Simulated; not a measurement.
# How far is this Sb2Se from the hull?

All numbers below come from an electronic-structure code, DFT PBE, scalar-relativistic, plane waves, PAW. Settings: cutoff 420 eV, Γ-centred meshes spaced at most about 0.3 Å⁻¹, and about 0.25 Å⁻¹ or finer for metals (2π included), Gaussian smearing. No spin polarisation.

Energies over the elements count from the elements' standard structures at the same level, with no fitted energy shifts.

All energies are static (0 K, no zero-point motion). Weakly bound directions are ill-defined at this level, which has no dispersion term (Sb2Se3 Pnma). Spin–orbit coupling, which can matter for Sb, is left out. The reference form of Se is held partly by dispersion forces, which this level lacks.

The competitors are the elements and 2 reference phases of this chemical system (from databases or known types: Sb2Se3, SbSe), relaxed at the same level; other known phases may be missing.

The candidate was reached from: Au2S type (Pn-3m).

```xyz
6
Lattice="6.2106 0.0000 0.0000 0.0000 6.2106 0.0000 0.0000 0.0000 6.2106" Properties=species:S:1:pos:R:3 pbc="T T T"
Sb    1.5527    1.5527    1.5527
Sb    1.5527    4.6580    4.6580
Sb    4.6580    4.6580    1.5527
Sb    4.6580    1.5527    4.6580
Se    0.0000    0.0000    0.0000
Se    3.1053    3.1053    3.1053
```

Question: Where does it stand against these competitors?

Answer: Not stable. Its formation energy is 0.694 eV/atom. The lowest competing mixture at this composition is this:

| phase | space group | source | share of atoms | ΔE_f (eV/atom) |
| --- | --- | --- | --- | --- |
| Sb | - | element | 0.4444 | -0.0015 |
| Sb2Se3 | Pnma (No. 62) | Materials Project | 0.5556 | -0.263 |

The lowest database cell of Sb (-0.0015) lies slightly below the reference, hence the non-zero entry.

The mixture lies at -0.147 eV/atom, and the candidate lies 0.84 eV/atom above it. The candidate matches no cell in the subsets of the Crystallography Open Database and the Materials Project at hand. A phase this far over the hull is unlikely to be made. It has the cuprite type.
